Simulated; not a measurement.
SnS:
```cif
data_S4Sn4
_chemical_formula_sum 'Sn4 S4'
_space_group_name_H-M_alt 'Pnma'
_space_group_IT_number 62
_space_group_name_Hall '-P 2ac 2n'
_cell_length_a 11.16104
_cell_length_b 3.99948
_cell_length_c 4.26193
_cell_angle_alpha 90.000
_cell_angle_beta 90.000
_cell_angle_gamma 90.000
loop_
_atom_site_label
_atom_site_type_symbol
_atom_site_symmetry_multiplicity
_atom_site_Wyckoff_symbol
_atom_site_fract_x
_atom_site_fract_y
_atom_site_fract_z
_atom_site_occupancy
Sn1 Sn 4 c 0.11850 0.25000 0.11211 1
S1 S 4 c 0.35289 0.25000 0.02501 1
```

Relaxed at zero pressure with plane-wave PAW PBE+D3(BJ).

The volume is lowered by 3 % and shape and atoms relax at that volume. What pressure results, and how do the axes share the change?

1.2 GPa; a -0.9 %, b -0.4 %, c -1.7 %; the energy rises by 3 meV/atom.

Give the new structure.


Space group Pnma (No. 62); a = 11.0579 Å, b = 3.9853 Å, c = 4.1875 Å, α = 90.00°, β = 90.00°, γ = 90.00°

```
atom  site  symmetry       x       y       z
----  ----  --------  ------  ------  ------
Sn      4c       .m.  0.1177  0.2500  0.1029
S       4c       .m.  0.3539  0.2500  0.0250
```

The phase is kept; no other phase was compared at this pressure.

Symmetry was held in the PBE+D3(BJ) relaxation. Scalar-relativistic: spin–orbit coupling is off unless named, which matters more the heavier the elements.

Potentials: the later of the program's two PAW sets.
